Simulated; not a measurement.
The relaxed structure here is a generated cell of NiGe: the first start was made by placing the elements on the sites of a structure type, and the end was not matched to a known phase here, so it may be hypothetical.

A relaxed structure of NiGe. Space group Pm-3m (No. 221), CsCl type. Calculation: r2SCAN (plane waves to 500 eV, PAW, scalar-relativistic).

```cif
data_GeNi
_chemical_formula_sum 'Ni1 Ge1'
_space_group_name_H-M_alt 'Pm-3m'
_space_group_IT_number 221
_space_group_name_Hall '-P 4 2 3'
_cell_length_a 2.93568
_cell_length_b 2.93568
_cell_length_c 2.93568
_cell_angle_alpha 90.000
_cell_angle_beta 90.000
_cell_angle_gamma 90.000
loop_
_atom_site_label
_atom_site_type_symbol
_atom_site_symmetry_multiplicity
_atom_site_Wyckoff_symbol
_atom_site_fract_x
_atom_site_fract_y
_atom_site_fract_z
_atom_site_occupancy
Ni1 Ni 1 a 0.00000 0.00000 0.00000 1
Ge1 Ge 1 b 0.50000 0.50000 0.50000 1
```

Volume per atom: 12.65 Å³
Band gap: no gap (metallic)
Density of states at the Fermi level: about 0.49 states/eV/atom (0.05 eV Fermi–Dirac broadening, 16×16×16 k-mesh)
Magnetic moment: zero (the starting moments vanished)
Shortest distances: Ge–Ni 2.54 Å; Ni–Ni 2.94 Å; Ge–Ge 2.94 Å
k-mesh: 16×16×16

Band energies at high-symmetry points (eV from the Fermi level; labels of this space group; no spin-orbit coupling), from −5 eV up to 1.1 eV:

```tsv
point	energies
Γ	-3.38 -3.38 -1.76 -1.76 -1.76
X	-3.04 -2.73 -2.73 -1.72 -1.13
M	-3.48 -2.23 -2.23 -1.35 -0.08
R	-3.95 -1.32 -1.32
```

No spin polarisation in the result: the starting moments vanished. A magnetic state may lie lower.

The run could not lose the symmetry of its start; a randomly shaken copy of 4 atoms returns to this structure.

All atoms sit on sites fixed by symmetry, so only the cell could relax.
